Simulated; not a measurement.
A run. Input:

Input:
```yaml
crystal:
  lattice:
    - [5.1721293969, 0.0, 0.0]
    - [0.0, 5.1721293969, 0.0]
    - [0.0, 0.0, 5.1721293969]
  atoms:
    - { symbol: Sr, position: [0.5, 0.5, 0.0] }
    - { symbol: Sr, position: [0.0, 0.5, 0.5] }
    - { symbol: Sr, position: [0.5, 0.0, 0.5] }
    - { symbol: Bi, position: [0.0, 0.0, 0.0] }
    - { symbol: N, position: [0.5, 0.5, 0.5] }
kpoints:
  mp_grid: { grid: [6, 6, 6] }
basis: { xc_grid: 2 }
hamiltonian:
  xc: pbesol
  pseudopotentials: { kind: paw }
scf:
  occupations: { method: gaussian, width: 0.01 }
relax:
  f_tol: 0.002
  max_steps: 60
  cell: { stress_tol: 0.008 }
output: { eigenvalues: true }
```

Output (shortened):

```
Pseudopotential: Sr, paw, valence charge 10
Pseudopotential: Bi, paw, valence charge 15
Pseudopotential: N, paw, valence charge 5
Functional definition: PBEsol
Crystal: 5 atoms, lattice volume = 138.359 Å³
Basis set: ecut = 420 eV, 2721 PW (Γ), exchange–correlation on 72×72×72 points (8 copies of the dense FFT grid, shifted against one another)
Bands: 30, of which v1, the nominal top of the filled ones, is band 25 counted from 1 (24 counted from 0)
Symmetry: 48 space group operations
Space group: Pm-3m (ITA 221), of the structure as read, at distance tolerance 5.2e-5 Å
k-points: 20 of 216
SCF iter   1: F=—  HF=-23101.886861 eV  |F-HF|=—  |Δ(HF+E_count)|=         —  Δρ=7.60e-3  dr2=1.06e-1  ethr=1.77e-3  ⟨swp⟩=9.9  Hψ=3385  notcnv=0
preconditioner: auto → Resta (q_TF=auto, 2.303 Å⁻¹)
SCF iter   2: F=—  HF=-23101.872125 eV  |F-HF|=—  |Δ(HF+E_count)|=   1.47e-2  Δρ=4.60e-3  dr2=4.00e-2  ethr=2.12e-4  ⟨swp⟩=2.9  Hψ=1040  notcnv=0  defer=16
SCF iter   3: F=—  HF=-23101.865364 eV  |F-HF|=—  |Δ(HF+E_count)|=   6.76e-3  Δρ=9.17e-4  dr2=2.14e-3  ethr=8.01e-5  ⟨swp⟩=2.4  Hψ=826  notcnv=0  defer=18
SCF iter   4: F=—  HF=-23101.864971 eV  |F-HF|=—  |Δ(HF+E_count)|=   3.93e-4  Δρ=2.17e-4  dr2=5.28e-5  ethr=4.28e-6  ⟨swp⟩=2.4  Hψ=827  notcnv=0  defer=19
SCF iter   5: F=—  HF=-23101.864921 eV  |F-HF|=—  |Δ(HF+E_count)|=   5.01e-5  Δρ=6.66e-5  dr2=5.96e-6  ethr=1.06e-7  ⟨swp⟩=2.1  Hψ=1003  notcnv=0  defer=19
SCF iter   6: F=—  HF=-23101.864921 eV  |F-HF|=—  |Δ(HF+E_count)|=   2.55e-7  Δρ=1.59e-5  dr2=3.34e-7  ethr=1.19e-8  ⟨swp⟩=2.0  Hψ=1021  notcnv=0  defer=19
SCF iter   7: F=-23101.864921 eV  HF=-23101.864921 eV  |F-HF|=4.92e-9  |Δ(HF+E_count)|=   1.20e-7  Δρ=4.23e-6  dr2=1.55e-8  ethr=2.00e-10  ⟨swp⟩=10.8  Hψ=3014  notcnv=0
SCF 1 converged in 7 iterations: F = -23101.864921 eV  dr2 = 1.55e-8
relax step   1: F+E_penalty+E_count = -23101.86492130 eV  Δ(F+E_penalty+E_count) = +0.000e0 eV  max|allowed force component| = 0.0 eV/Å  Δτ_max = 0.0000 Å  P = -0.027 GPa  Ω = 138.359 Å³  (7 SCF iters, dr2 threshold 1.00e-7 eV, accepted)
Crystal: 5 atoms, lattice volume = 138.231 Å³
iter 1 solved again at ethr=4.00e-8 eV; its pass at ethr=3.10e-3 eV (dr2=2.00e-5 eV) is discarded
SCF iter   1: F=—  HF=-23101.865064 eV  |F-HF|=—  |Δ(HF+E_count)|=         —  Δρ=8.44e-5  dr2=2.13e-5  ethr=4.00e-8  ⟨swp⟩=2.0  Hψ=3132  notcnv=0
preconditioner: auto → Resta (q_TF=auto, 2.303 Å⁻¹)
SCF iter   2: F=—  HF=-23101.864997 eV  |F-HF|=—  |Δ(HF+E_count)|=   6.66e-5  Δρ=6.66e-5  dr2=6.72e-6  ethr=4.00e-8  ⟨swp⟩=2.0  Hψ=760  notcnv=0
SCF iter   3: F=—  HF=-23101.864991 eV  |F-HF|=—  |Δ(HF+E_count)|=   6.80e-6  Δρ=1.22e-5  dr2=5.98e-7  ethr=1.34e-8  ⟨swp⟩=2.0  Hψ=756  notcnv=0
SCF iter   4: F=—  HF=-23101.864989 eV  |F-HF|=—  |Δ(HF+E_count)|=   1.72e-6  Δρ=4.54e-6  dr2=4.73e-8  ethr=1.20e-9  ⟨swp⟩=2.0  Hψ=722  notcnv=0
SCF iter   5: F=-23101.864989 eV  HF=-23101.864989 eV  |F-HF|=7.64e-11  |Δ(HF+E_count)|=   4.71e-9  Δρ=8.90e-7  dr2=1.41e-9  ethr=3.70e-12  ⟨swp⟩=4.0  Hψ=2754  notcnv=0
SCF 2 converged in 5 iterations: F = -23101.864989 eV  dr2 = 1.41e-9
relax step   2: F+E_penalty+E_count = -23101.86498893 eV  Δ(F+E_penalty+E_count) = -6.763e-5 eV  max|allowed force component| = 0.0 eV/Å  Δτ_max = 0.0000 Å  P = +0.018 GPa  Ω = 138.231 Å³  energy of the carried Pulay correction = +6.387e-5 eV  (5 SCF iters, …
Crystal: 5 atoms, lattice volume = 138.282 Å³
iter 1 solved again at ethr=6.01e-9 eV; its pass at ethr=3.10e-3 eV (dr2=3.00e-6 eV) is discarded
SCF iter   1: F=—  HF=-23101.865031 eV  |F-HF|=—  |Δ(HF+E_count)|=         —  Δρ=3.24e-5  dr2=3.21e-6  ethr=6.01e-9  ⟨swp⟩=2.0  Hψ=3133  notcnv=0
preconditioner: auto → Resta (q_TF=auto, 2.303 Å⁻¹)
SCF iter   2: F=—  HF=-23101.864967 eV  |F-HF|=—  |Δ(HF+E_count)|=   6.47e-5  Δρ=2.48e-5  dr2=9.45e-7  ethr=6.01e-9  ⟨swp⟩=2.0  Hψ=760  notcnv=0
SCF iter   3: F=—  HF=-23101.864967 eV  |F-HF|=—  |Δ(HF+E_count)|=   1.72e-7  Δρ=4.52e-6  dr2=8.56e-8  ethr=1.89e-9  ⟨swp⟩=2.0  Hψ=756  notcnv=0
SCF iter   4: F=—  HF=-23101.864966 eV  |F-HF|=—  |Δ(HF+E_count)|=   2.35e-8  Δρ=1.71e-6  dr2=6.58e-9  ethr=1.71e-10  ⟨swp⟩=2.0  Hψ=722  notcnv=0
SCF iter   5: F=-23101.864966 eV  HF=-23101.864966 eV  |F-HF|=1.09e-11  |Δ(HF+E_count)|=  9.42e-10  Δρ=3.43e-7  dr2=1.88e-10  ethr=1.58e-12  ⟨swp⟩=3.6  Hψ=2712  notcnv=0
SCF 3 converged in 5 iterations: F = -23101.864966 eV  dr2 = 1.88e-10
relax step   3: F+E_penalty+E_count = -23101.86496650 eV  Δ(F+E_penalty+E_count) = +2.243e-5 eV  max|allowed force component| = 0.0 eV/Å  Δτ_max = 0.0000 Å  P = +0.000 GPa  Ω = 138.282 Å³  energy of the carried Pulay correction = +3.863e-5 eV  (5 SCF iters, …
Crystal: 5 atoms, lattice volume = 138.282 Å³
iter 1 solved again at ethr=5.29e-7 eV; its pass at ethr=3.10e-3 eV (dr2=2.65e-4 eV) is discarded
SCF iter   1: F=—  HF=-23101.865015 eV  |F-HF|=—  |Δ(HF+E_count)|=         —  Δρ=3.02e-6  dr2=5.26e-9  ethr=5.29e-7  ⟨swp⟩=3.1  Hψ=5121  notcnv=0
preconditioner: auto → Resta (q_TF=auto, 2.303 Å⁻¹)
SCF iter   2: F=—  HF=-23101.864932 eV  |F-HF|=—  |Δ(HF+E_count)|=   8.28e-5  Δρ=1.57e-6  dr2=2.25e-9  ethr=1.05e-11  ⟨swp⟩=4.4  Hψ=1981  notcnv=0
SCF iter   3: F=—  HF=-23101.864932 eV  |F-HF|=—  |Δ(HF+E_count)|=  1.35e-10  Δρ=1.08e-6  dr2=6.72e-10  ethr=4.50e-12  ⟨swp⟩=2.0  Hψ=675  notcnv=0
SCF iter   4: F=—  HF=-23101.864932 eV  |F-HF|=—  |Δ(HF+E_count)|=  3.57e-10  Δρ=6.57e-7  dr2=5.55e-10  ethr=1.34e-12  ⟨swp⟩=2.0  Hψ=760  notcnv=0
SCF iter   5: F=—  HF=-23101.864932 eV  |F-HF|=—  |Δ(HF+E_count)|=  1.82e-11  Δρ=8.25e-8  dr2=5.54e-12  ethr=1.11e-12  ⟨swp⟩=2.0  Hψ=756  notcnv=0
SCF iter   6: F=-23101.864932 eV  HF=-23101.864932 eV  |F-HF|=7.28e-12  |Δ(HF+E_count)|=  3.64e-12  Δρ=1.56e-8  dr2=3.99e-13  ethr=1.00e-12  ⟨swp⟩=6.0  Hψ=2618  notcnv=0
SCF 4 converged in 6 iterations: F = -23101.864932 eV  dr2 = 3.99e-13
relax step   4: F+E_penalty+E_count = -23101.86493193 eV  Δ(F+E_penalty+E_count) = +3.457e-5 eV  max|allowed force component| = 0.0 eV/Å  Δτ_max = 0.0000 Å  P =  0.000 GPa  Ω = 138.282 Å³  stress off target by 3.47e-4 GPa  SCF on the basis re-selected at this …
basis re-selected at this cell: Δ(F+E_penalty+E_count) = +3.457e-5 eV, ΔP =  0.000 GPa vs the last step
the relaxation is at rest under the 48 symmetry operations that the run kept from its start: a minimum is not shown …
SCF converged after 6 iterations
Free energy (F): -23101.864932 eV
Harris-Foulkes:  -23101.864932 eV  (|F-HF|=7.28e-12)
Internal energy: -23101.864932 eV  (E = F + TS)
E sigma→0 (E₀):  -23101.864932 eV
Fermi energy:    9.140990 eV
--- Per-component energies (eV) ---
  E_band       = -343.472728
  E_kinetic    = 1171.103137
  E_local      = -3608.930664  (includes V_loc(G=0)·N_el)
  E_nonlocal   = 1215.425131
  E_hartree    = 1008.364566
  E_xc         = -725.795142
  E_vxc        = -706.404131  (∫ρ·V_xc dr)
  E_paw        = -18565.725825  (= ΣΔE_a)
  E_vpaw       = -431.394966  (= ΣTr[D̂ρ^β])
  E_aug_tail   = -0.000363  (compensation charges beyond the density's cutoff)
  E_ewald      = -3596.826663
  E_core_change = 0.520893  (= ΣΔE_core)
  E_smearing   =  0.000000  (= −TS)
  E_closure    = 0.000000  (closes the sum)
  Σ components = -23101.864932   (vs F -23101.864932, Δ=0.00e0)
  [band-id]    e_kinetic+e_local+e_nonlocal+2·e_hartree+e_vxc+e_vpaw+e_augmentation_tail = -343.472727   (vs E_band -343.472728, Δ=1.06e-6)
--- Forces (eV/Å), atoms counted from 1 ---
  atom   1  Sr     0.00000000     0.00000000     0.00000000
  atom   2  Sr     0.00000000     0.00000000     0.00000000
  atom   3  Sr     0.00000000     0.00000000     0.00000000
  atom   4  Bi     0.00000000     0.00000000     0.00000000
  atom   5  N      0.00000000     0.00000000     0.00000000
  max |Σ_I F_I| component: 0.0 eV/Å
--- Stress (GPa, compression-positive) ---
       -0.000347       0.000000       0.000000
        0.000000      -0.000347       0.000000
        0.000000       0.000000      -0.000347
  P = ⅓ Tr σ = -0.0003 GPa (-0.003 kbar)
--- Band table (eV; the first three rows and the last of 20) ---
  k-point 0: bands = ["-25.8900", "-25.7764", "-25.7764", "-12.7793", "-12.7793", "-12.7793", "-12.7737", "-12.7737", "-8.2761", "-8.2761", "-8.2761", "-7.9673", "-7.9673", "-7.9673", "-7.5883", "-7.5883", "-7.5883", "-2.8707", "-1.2455", "8.1098", "8.1098", …
  k-point 1: bands = ["-25.8832", "-25.7831", "-25.7763", "-12.7799", "-12.7799", "-12.7793", "-12.7742", "-12.7732", "-8.2577", "-8.2522", "-8.2522", "-7.9753", "-7.9753", "-7.9706", "-7.6633", "-7.6045", "-7.6045", "-2.7395", "-1.1861", "7.2588", "8.0247", …
  k-point 2: bands = ["-25.8659", "-25.8001", "-25.7762", "-12.7812", "-12.7812", "-12.7792", "-12.7751", "-12.7721", "-8.1984", "-8.1923", "-8.1923", "-8.0027", "-8.0027", "-7.9773", "-7.8304", "-7.6376", "-7.6376", "-2.4724", "-1.0619", "6.3264", "7.5463", …
  k-point 19: bands = ["-25.8130", "-25.8130", "-25.8130", "-12.7795", "-12.7795", "-12.7795", "-12.7706", "-12.7706", "-8.7008", "-8.3089", "-8.3089", "-8.3089", "-7.7713", "-7.7713", "-7.7713", "-7.4643", "-7.4643", "-1.4805", "-1.0259", "6.5769", "6.5769", …
--- Relaxed structure (3 steps of the walk, 3 accepted, 1 SCFs on fresh bases) ---
  F+E_penalty+E_count = -23101.86493193 eV   max|allowed force component| = 0.0 eV/Å   (the final SCF, on the basis selected at the relaxed cell)
  cell:  # Å, volume = 138.2817 Å³
    - [5.17116308268793, 0.0, 0.0]
    - [0.0, 5.17116308268793, 0.0]
    - [0.0, 0.0, 5.17116308268793]
  atoms:
    - { symbol: Sr, position: [0.5, 0.5, 0.0] }
    - { symbol: Sr, position: [0.0, 0.5, 0.5] }
    - { symbol: Sr, position: [0.5, 0.0, 0.5] }
    - { symbol: Bi, position: [0.0, 0.0, 0.0] }
    - { symbol: N, position: [0.5, 0.5, 0.5] }
```

Cost: roughly 30 core-seconds on shared cores.

The first step of the workflow began from a Materials Project structure, measured or hypothetical; the Crystallography Open Database copy checked does not list it. Whether it is the stable phase at ambient conditions was not checked. The cell was relaxed with PBEsol under the symmetry of its start; whether a distortion lowers the energy is not shown. Scalar-relativistic: spin–orbit coupling is off unless named, which matters more the heavier the elements.

Potentials: the later of the program's two PAW sets.

The program is a plane-wave DFT code.
